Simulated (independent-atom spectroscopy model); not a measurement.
## Electron backscattering and penetration of La₆MgWO₁₂

Material: La₆MgWO₁₂, density 6.284 g/cm³ (from a DFT-relaxed cell). Simulated by single-scattering Monte Carlo in a thick homogeneous target (6000 tracks per energy, so values carry statistical noise): Dirac partial-wave elastic cross sections of free atoms and continuous slowing down by the Joy-Luo formula, without straggling or secondary electrons. Tracks are followed down to 3 % of the beam energy or 100 eV, whichever is larger.

Input settings:

```yaml
task: "sem"
elements: ["La", "Mg", "W", "O"]
counts: [6, 1, 1, 12]
density: 6.284   # g/cm^3
beam_energy: [5, 25, 50]   # keV
tilt: 0   # deg
```

Beam tilt 0° from the normal.

```csv
beam (keV),backscatter coefficient,mean exit energy / beam energy,depth holding 99 % of tracks (nm),median deposition depth (nm),radius holding 90 % of exits (nm)
5,0.36,0.72,180,54,86
25,0.37,0.73,2200,650,1100
50,0.40,0.73,6800,2000,3600
```

Run: 3.0 s of CPU time on 1 thread of Intel(R) Xeon(R) Processor @ 2.60GHz (shared host), peak memory 0.87 GiB.
